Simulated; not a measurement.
Input file of a DFT run on ThI3 with the program:

```yaml
crystal:
  lattice:
    - [0.0, 3.8589196929, 3.8589196929]
    - [3.8589196929, 0.0, 3.8589196929]
    - [3.8589196929, 3.8589196929, 0.0]
  atoms:
    - { symbol: Th, position: [0.0, 0.0, 0.0] }
    - { symbol: I, position: [0.5, 0.5, 0.5] }
    - { symbol: I, position: [0.25, 0.25, 0.25] }
    - { symbol: I, position: [0.75, 0.75, 0.75] }
basis:
  ecutwfc: 420
  ecutrho_ratio: 4
kpoints:
  mp_grid: { grid: [8, 8, 8] }
hamiltonian:
  xc: pbesol
scf:
  occupations: { method: gaussian, width: 0.05 }
output:
  forces: true
  stress: true
  eigenvalues: true
```

This is a trial structure; measured cells of the compound in the Crystallography Open Database are in space group Cccm.

Q: Predict the main results.

A: Pressure 2.5 GPa, gap on the mesh zero (metallic) (PBEsol, scalar-relativistic).

What the program printed, in part:

```
Pseudopotentials: kind: paw
Pseudopotential: Th, paw, valence charge 12, recommended cutoff 420 eV (normal), Th.paw
Pseudopotential: I, paw, valence charge 17, recommended cutoff 420 eV (normal), I.paw
Crystal: 4 atoms, lattice volume = 114.928 Å³
Basis set: ecut = 420 eV, 2229 PW (Γ), exchange–correlation on 80×80×80 points (8 copies of the dense FFT grid, shifted against one another)
Bands: 38, of which v1, the nominal top of the filled ones, is band 32 counted from 1 (31 counted from 0)
Symmetry: 48 space group operations
Space group: Fm-3m (ITA 225), of the structure as read, at distance tolerance 4.9e-5 Å
k-points: 29 of 512
Initial density: superposition of atomic densities (neutral atoms: chi_scale 0, normalization atom), corrected by the library's trained network
Initial wavefunctions: pseudopotential atomic-orbital guess
Functional: x = pbesol(κ = 0.804, μ = 0.12346), c = pbesol(β = 0.046)
```

```
SCF iter   1: F=—  HF=-35355.663612 eV  |F-HF|=—  |Δ(HF+E_count)|=         —  Δρ=7.77e-3  dr2=9.12e-2
SCF iter   2: F=—  HF=-35355.645952 eV  |F-HF|=—  |Δ(HF+E_count)|=   1.77e-2  Δρ=4.66e-3  dr2=3.46e-2
SCF iter   3: F=—  HF=-35355.639733 eV  |F-HF|=—  |Δ(HF+E_count)|=   6.22e-3  Δρ=9.29e-4  dr2=7.60e-4
SCF iter   4: F=—  HF=-35355.639417 eV  |F-HF|=—  |Δ(HF+E_count)|=   3.16e-4  Δρ=3.11e-4  dr2=1.37e-4
SCF iter   5: F=—  HF=-35355.639411 eV  |F-HF|=—  |Δ(HF+E_count)|=   5.85e-6  Δρ=1.69e-4  dr2=2.82e-5
SCF iter   6: F=—  HF=-35355.639410 eV  |F-HF|=—  |Δ(HF+E_count)|=   1.18e-6  Δρ=5.45e-5  dr2=3.96e-6
SCF iter   7: F=—  HF=-35355.639409 eV  |F-HF|=—  |Δ(HF+E_count)|=   9.33e-7  Δρ=1.06e-5  dr2=1.23e-7
SCF iter   8: F=-35355.639409 eV  HF=-35355.639409 eV  |F-HF|=9.20e-9  |Δ(HF+E_count)|=   3.89e-8  Δρ=2.65e-6  dr2=1.14e-8
```

```
SCF 1 converged in 8 iterations: F = -35355.639409 eV  dr2 = 1.14e-8
SCF converged after 8 iterations
Free energy (F): -35355.639409 eV
E sigma→0 (E₀):  -35355.636592 eV
Entropy (-TS):   -0.005633 eV (-1.408 meV/atom)
Fermi energy:    14.187190 eV
--- Forces (eV/Å), atoms counted from 1 ---
  atom   1  Th     0.00000000     0.00000000     0.00000000
  atom   2  I      0.00000000     0.00000000     0.00000000
  atom   3  I      0.00000000     0.00000000     0.00000000
  atom   4  I      0.00000000     0.00000000     0.00000000
--- Stress (GPa, compression-positive) ---
        2.490588       0.000000       0.000000
        0.000000       2.490588       0.000000
        0.000000       0.000000       2.490588
  P = ⅓ Tr σ = 2.4906 GPa (24.906 kbar)
--- Band table (eV; the first three rows and the last of 29) ---
  k-point 0: bands = ["-32.6163", "-32.6163", "-32.6163", "-32.6152", "-32.6152", "-32.6152", "-32.6147", "-32.6147", "-32.6108", "-32.6108", "-31.9293", "-31.9293", "-31.9293", "-31.9227", "-31.9227", "-27.0311", "-4.9021", "-4.9021", "-4.9021", "-1.9510", "0.0973", "1.3713", "7.7864", "7.7864", "7.7864", "8.7636", "8.7636", "8.7636", "11.9232", "11.9232", "11.9232", "13.0265", "13.0265", "14.8399", "14.8399", "14.8399", "15.0156", "15.2451"]
  k-point 1: bands = ["-32.6163", "-32.6162", "-32.6162", "-32.6152", "-32.6152", "-32.6152", "-32.6146", "-32.6146", "-32.6109", "-32.6109", "-31.9293", "-31.9293", "-31.9293", "-31.9227", "-31.9227", "-27.0309", "-4.9367", "-4.9040", "-4.9040", "-1.8265", "0.0380", "1.2710", "7.7211", "7.7591", "7.7591", "8.7881", "8.7881", "9.3502", "11.3187", "11.8563", "11.8563", "13.3023", "13.3023", "14.8246", "14.8246", "14.8425", "15.0091", "15.2003"]
  k-point 2: bands = ["-32.6162", "-32.6161", "-32.6161", "-32.6153", "-32.6153", "-32.6153", "-32.6141", "-32.6141", "-32.6114", "-32.6114", "-31.9294", "-31.9293", "-31.9293", "-31.9228", "-31.9228", "-27.0305", "-5.0131", "-4.9087", "-4.9087", "-1.5028", "-0.1131", "1.0231", "7.6580", "7.6580", "7.9080", "8.9365", "8.9365", "9.8760", "11.0195", "11.6658", "11.6658", "13.9540", "13.9540", "14.8152", "14.8152", "14.8490", "15.0004", "15.1270"]
  k-point 28: bands = ["-32.6162", "-32.6160", "-32.6158", "-32.6158", "-32.6155", "-32.6154", "-32.6139", "-32.6139", "-32.6117", "-32.6117", "-31.9294", "-31.9294", "-31.9293", "-31.9228", "-31.9228", "-27.0294", "-5.0278", "-5.0278", "-4.9439", "-0.3711", "-0.3711", "0.0196", "6.5025", "8.2720", "8.2720", "9.0372", "10.3399", "10.6534", "11.4273", "11.6622", "11.6622", "14.6204", "14.6580", "14.6580", "14.6992", "14.7820", "15.0428", "15.0428"]
```

It took of the order of 6 core-seconds on a shared host.

These numbers lack spin–orbit coupling. The cell is a metal with an odd number of electrons, and spin polarisation wasn't tried.
